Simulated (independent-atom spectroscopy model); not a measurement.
## Electron backscattering and penetration of SrCa₃Sn₄O₁₂

Material: SrCa₃Sn₄O₁₂, density 5.547 g/cm³ (from a DFT-relaxed cell). Simulated by single-scattering Monte Carlo in a thick homogeneous target (6000 tracks per energy, so values carry statistical noise): Dirac partial-wave elastic cross sections of free atoms and continuous slowing down by the Joy-Luo formula, without straggling or secondary electrons. Tracks are followed down to 3 % of the beam energy or 100 eV, whichever is larger.

Input settings:

```yaml
task: "sem"
elements: ["Sr", "Ca", "Sn", "O"]
counts: [1, 3, 4, 12]
density: 5.547   # g/cm^3
beam_energy: [5, 7, 50]   # keV
tilt: 60   # deg
```

Beam tilt 60° from the normal.

| beam (keV) | backscatter coefficient | mean exit energy / beam energy | depth holding 99 % of tracks (nm) | median deposition depth (nm) | radius holding 90 % of exits (nm) |
| --- | --- | --- | --- | --- | --- |
| 5 | 0.49 | 0.75 | 150 | 38 | 100 |
| 7 | 0.48 | 0.76 | 260 | 66 | 170 |
| 50 | 0.52 | 0.79 | 6900 | 1800 | 4100 |

Run: 1.2 s of CPU time on 1 thread of Intel(R) Xeon(R) Processor @ 2.60GHz (shared host), peak memory 0.87 GiB.
